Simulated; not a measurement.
ZrBrN: vacancy hop by nudged elastic band

Input:

```yaml
crystal:
  lattice:
    - [8.346268, 0.0, 0.0]
    - [0.0, 7.261414, 0.0]
    - [0.0, 0.0, 8.821778]
  atoms:
    - { symbol: Zr, position: [-0.00146788, 0.25209322, 0.09218402] }
    - { symbol: Zr, position: [0.24808439, 0.0009048, 0.90774628] }
    - { symbol: "N", position: [-0.00107621, 0.00072016, 0.96834979] }
    - { symbol: "N", position: [0.24676227, 0.24884539, 0.03354225] }
    - { symbol: Br, position: [-0.00167977, 2.971e-05, 0.3508816] }
    - { symbol: Br, position: [0.24982635, 0.24847789, 0.64886913] }
    - { symbol: Zr, position: [-0.00131963, 0.75172452, 0.0937069] }
    - { symbol: Zr, position: [0.24993188, 0.49732063, 0.90501326] }
    - { symbol: "N", position: [-0.00244654, 0.5024467, 0.9646443] }
    - { symbol: "N", position: [0.24500064, 0.75195418, 0.03594749] }
    - { symbol: Br, position: [-0.0013397, 0.50073743, 0.35219937] }
    - { symbol: Br, position: [0.24830564, 0.75119105, 0.6505204] }
    - { symbol: Zr, position: [0.49607107, 0.24690276, 0.09462662] }
    - { symbol: Zr, position: [0.75151427, -0.00340296, 0.89967246] }
    - { symbol: "N", position: [0.50412016, 0.00160485, 0.96393494] }
    - { symbol: "N", position: [0.748763, 0.25063935, 0.03274603] }
    - { symbol: Br, position: [0.50344091, 0.00178802, 0.35214565] }
    - { symbol: Br, position: [0.74543269, 0.24798099, 0.6507686] }
    - { symbol: Zr, position: [0.4978975, 0.75249642, 0.09641643] }
    - { symbol: Zr, position: [0.74804846, 0.50017782, 0.90250193] }
    - { symbol: "N", position: [0.49615196, 0.49814471, 0.96933262] }
    - { symbol: Br, position: [0.50370661, 0.49932452, 0.35063819] }
    - { symbol: Br, position: [0.75283495, 0.74890791, 0.65126182] }
kpoints:
  mp_grid: { grid: [2, 2, 2] }
magnetization:
  spin_polarized: false
scf:
  occupations: { method: fermi_dirac, width: 0.05 }
hamiltonian:
  pseudopotentials: { kind: paw }
  xc: pbe
basis:
  ecutwfc: 420
neb:
  images: 3
  relax_end_points: true
  climbing: true
  f_tol: 0.05
  max_iterations: 40
  order_check: false
  final_atoms:
    - { symbol: Zr, position: [-0.00146788, 0.25209322, 0.09218402] }
    - { symbol: Zr, position: [0.24808439, 0.0009048, 0.90774628] }
    - { symbol: "N", position: [-0.00107621, 0.00072016, 0.96834979] }
    - { symbol: "N", position: [0.24676227, 0.24884539, 0.03354225] }
    - { symbol: Br, position: [-0.00167977, 2.971e-05, 0.3508816] }
    - { symbol: Br, position: [0.24982635, 0.24847789, 0.64886913] }
    - { symbol: Zr, position: [-0.00131963, 0.75172452, 0.0937069] }
    - { symbol: Zr, position: [0.24993188, 0.49732063, 0.90501326] }
    - { symbol: "N", position: [-0.25021477, 0.75506984, 1.03377619] }
    - { symbol: "N", position: [0.24500064, 0.75195418, 0.03594749] }
    - { symbol: Br, position: [-0.0013397, 0.50073743, 0.35219937] }
    - { symbol: Br, position: [0.24830564, 0.75119105, 0.6505204] }
    - { symbol: Zr, position: [0.49607107, 0.24690276, 0.09462662] }
    - { symbol: Zr, position: [0.75151427, -0.00340296, 0.89967246] }
    - { symbol: "N", position: [0.50412016, 0.00160485, 0.96393494] }
    - { symbol: "N", position: [0.748763, 0.25063935, 0.03274603] }
    - { symbol: Br, position: [0.50344091, 0.00178802, 0.35214565] }
    - { symbol: Br, position: [0.74543269, 0.24798099, 0.6507686] }
    - { symbol: Zr, position: [0.4978975, 0.75249642, 0.09641643] }
    - { symbol: Zr, position: [0.74804846, 0.50017782, 0.90250193] }
    - { symbol: "N", position: [0.49615196, 0.49814471, 0.96933262] }
    - { symbol: Br, position: [0.50370661, 0.49932452, 0.35063819] }
    - { symbol: Br, position: [0.75283495, 0.74890791, 0.65126182] }
```

Run with:

```bash
dft run input.yaml --threads 4 --pin off --max-ram 8192MiB --backend cpu --events-out ev --progress --plain --runs-dir out
```

Origin of the cell: a database entry, scaled a little.

The cell is 2×2×1 cells of ZrBrN with one N taken out; atom 9 (N) hops into the empty site, 2.83 Å away before the end points are relaxed. All atoms were shaken by about 0.02 Å first.

Output (shortened):

```
Warning: neb: disabling space-group detection — the band's intermediate images generally break the endpoint symmetry, so no spatial operation reduces the k-mesh or symmetrises the density, ex […]
Pseudopotentials: kind: paw
Pseudopotential: Zr, paw, valence charge 12, recommended cutoff 420 eV (normal), Zr.paw
Pseudopotential: N, paw, valence charge 5, recommended cutoff 420 eV (normal), N.paw
Pseudopotential: Br, paw, valence charge 7, recommended cutoff 420 eV (normal), Br.paw
Functional definition: PBE
  exchange = pbe_x(kappa = kappa, mu = beta*pi^2/3)
  correlation = pbe_c(beta = beta)
parallel-image band execution: 3 concurrent image workers
NEB image 0
Crystal: 23 atoms, lattice volume = 534.650 Å³
Basis set: ecut = 420 eV, 10455 PW (Γ), exchange–correlation on 120×100×120 points (8 copies of the dense FFT grid, shifted against one another)
[… 9 lines left out …]
Initial density: superposition of atomic densities (neutral atoms: chi_scale 0, normalization atom), corrected by the library's trained network
Functional: x = pbe(κ = 0.804, μ = 0.219515), c = pbe(β = 0.066725)
SCF iter   1: F=—  HF=-58458.787053 eV  Δρ=4.53e-3  dr2=1.80e-1  defer=7
SCF iter   2: F=—  HF=-58458.773263 eV  Δρ=3.29e-3  dr2=9.01e-2  defer=70
SCF iter   3: F=—  HF=-58458.770137 eV  Δρ=2.89e-3  dr2=6.87e-2  defer=70
[… 4 lines left out …]
SCF iter   8: F=—  HF=-58458.756564 eV  Δρ=2.12e-5  dr2=2.89e-6  defer=70
SCF iter   9: F=—  HF=-58458.756564 eV  Δρ=7.20e-6  dr2=2.96e-7  defer=70
SCF iter  10: F=-58458.756565 eV  HF=-58458.756565 eV  Δρ=3.27e-6  dr2=5.17e-8
NEB iter   1: max|band force component| = 7.133e0 eV/Å  barrier→ = 5.1110 eV  barrier← = 5.1110 eV  Δτ_max = 0.1966 Å  (55 SCF iters)
NEB iter   2: max|band force component| = 1.595e0 eV/Å  barrier→ = 2.8656 eV  barrier← = 2.8656 eV  Δτ_max = 0.1148 Å  (31 SCF iters)
NEB iter   3: max|band force component| = 8.126e-1 eV/Å  barrier→ = 2.4714 eV  barrier← = 2.4714 eV  Δτ_max = 0.0867 Å  (27 SCF iters)
NEB iter   4: max|band force component| = 2.868e-1 eV/Å  barrier→ = 2.3275 eV  barrier← = 2.3275 eV  CI = image 2  Δτ_max = 0.0382 Å  (28 SCF iters)
NEB iter   5: max|band force component| = 1.636e-1 eV/Å  barrier→ = 2.3060 eV  barrier← = 2.3061 eV  CI = image 2  Δτ_max = 0.0483 Å  (25 SCF iters)
NEB iter   6: max|band force component| = 6.892e-2 eV/Å  barrier→ = 2.2981 eV  barrier← = 2.2981 eV  CI = image 2  Δτ_max = 0.0105 Å  (23 SCF iters)
NEB iter   7: max|band force component| = 3.021e-2 eV/Å  barrier→ = 2.2971 eV  barrier← = 2.2971 eV  CI = image 2  Δτ_max = 0.0000 Å  (20 SCF iters)
--- NEB band (5 images, 7 band iterations, 209 SCF iterations, 82 more in tests of the images' electronic states and relaxations of end points) ---
  forward barrier  = 2.297113 eV
  backward barrier = 2.297137 eV
  lagrangian_above_aufbau_ev (what the smearing adds, to first order; not taken off the barriers): saddle image -0.031411 eV, end points -0.004137 and -0.004146 eV
  climbing image's point = of an order that was not read
  energies are F+E_penalty+E_count in eV, relative to image 0
  image     s (Å)  Δ vs image 0  max|band force component| (eV/Å)
      0    0.0000      0.000000                                 —
      1    0.8250      0.915231                          3.021e-2
  *   2    1.6497      2.297113                          2.800e-2
      3    2.4785      0.904463                          2.955e-2
      4    3.3076     -0.000023                                 —
```

The converged band:

| image | path over all atoms (Å) | ΔF (eV) | N x | y | z (Å) |
| --- | --- | --- | --- | --- | --- |
| 0 | 0.00 | 0.000 | -0.05 | 3.69 | 8.53 |
| 1 | 0.82 | 0.915 | -0.46 | 4.00 | 8.73 |
| 2 | 1.65 | 2.297 | -1.05 | 4.54 | 8.82 |
| 3 | 2.48 | 0.904 | -1.64 | 5.08 | 8.92 |
| 4 | 3.31 | 0.000 | -2.05 | 5.38 | 9.11 |

Highest image (2), forces in eV/Å:

```xyz
23
Lattice="8.346 0.000 0.000 0.000 7.261 0.000 0.000 0.000 8.822" Properties=species:S:1:pos:R:3:forces:R:3 pbc="T T T" image=2
Zr   -0.095    1.855    0.919   -0.002    0.016    0.006
Zr    2.038    0.032    8.061    0.027    0.012   -0.009
N    -0.039    0.002    8.709    0.000   -0.017    0.000
N     2.029    1.868    0.348   -0.002   -0.010    0.000
Br   -0.145    0.156    3.087    0.001   -0.008   -0.009
Br    2.045    1.819    5.937    0.003   -0.009    0.001
Zr    0.185    5.512    1.159   -0.027    0.006   -0.011
Zr    2.115    3.631    8.008    0.008    0.005    0.010
N    -1.052    4.539    8.823    0.000    0.000    0.000
N     2.111    5.422    0.416    0.014    0.000   -0.008
Br    0.156    3.605    3.098    0.003   -0.006   -0.003
Br    1.856    5.480    5.956    0.000   -0.001    0.006
Zr    4.206    1.785    0.763   -0.026   -0.013    0.010
Zr    6.338   -0.038    7.904    0.003   -0.017   -0.006
N     4.214   -0.052    8.476    0.001    0.010    0.000
N     6.282    1.815    0.115   -0.001    0.017    0.001
Br    4.197   -0.002    2.887   -0.003    0.009   -0.001
Br    6.387    1.661    5.737    0.000    0.009    0.009
Zr    4.129    5.447    0.816   -0.009   -0.005   -0.010
Zr    6.058    3.566    7.665    0.028   -0.005    0.011
N     4.133    3.656    8.407   -0.014    0.000    0.008
Br    4.389    3.598    2.868    0.000    0.001   -0.006
Br    6.089    5.473    5.726   -0.003    0.006    0.003
```

Barrier of this path: 2.30 eV forwards, 2.30 eV backwards, after 7 band iterations.

Caveats: no moments, though an odd count or open d shells may carry them; the k mesh is coarse if the cell is a metal; a small cell with a neutral vacancy and no spin, whose shape can make like sites unlike; the cell is held at a rescaled volume, and strain moves barriers; the hop was drawn among near neighbours and need not be the easiest path; few images and a loose tolerance, and neither the top nor the ends were tested for their order.

It ran for 4.8 min on 4 threads of AMD EPYC 7R43 64-Core Processor (Zen 3), on a shared host, peak memory 2.7 GiB, from the program's own first density.
